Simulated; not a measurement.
The relaxed structure here is a generated cell of Mo2C: the first start was made by a random draw of sites in a space group, and the end was not matched to a known phase here, so it may be hypothetical.

A relaxed structure of Mo2C. Level of theory: PBEsol (plane waves to 420 eV, PAW, scalar-relativistic).

```
CELL_PARAMETERS angstrom
      2.99793     0.00000     0.00000
      0.00000     1.46228     4.10384
      0.00000    -1.46228     4.10384
ATOMIC_POSITIONS crystal
  C  0.50000 0.78108 0.78108
  Mo 0.00000 0.35902 0.35902
  Mo 0.50000 0.07528 0.07528
```

Problem. Find the space group and the Wyckoff positions (tolerance 0.01 Å).

Solution. Space group Amm2 (No. 38); a = 2.9979 Å, b = 2.9246 Å, c = 8.2077 Å, α = β = γ = 90.00°

```csv
atom,site,symmetry,x,y,z
C,2b,mm2,0.5000,0.5000,0.7189
Mo,2a,mm2,0.0000,0.0000,0.6410
Mo,2b,mm2,0.5000,0.5000,0.4247
```

Problem. Give the shortest distances between elements (the closest pairs, up to four, under 3.6 Å).

Solution. C–Mo 2.19 Å; Mo–Mo 2.75 Å; C–C 2.92 Å.

The volume per atom is 11.99 Å³ and the density is 9.41 g/cm³. The band gap comes out as no gap (metallic). The density of states at the Fermi level comes out as about 0.37 states/eV/atom (0.05 eV Fermi–Dirac broadening, 15×17×17 k-mesh).

The run was made without spin polarisation, so magnetism was not tested.

It was reached from a disturbed copy of a P6/mmm (No. 191) cell, against which it lies -1.64 eV/atom.
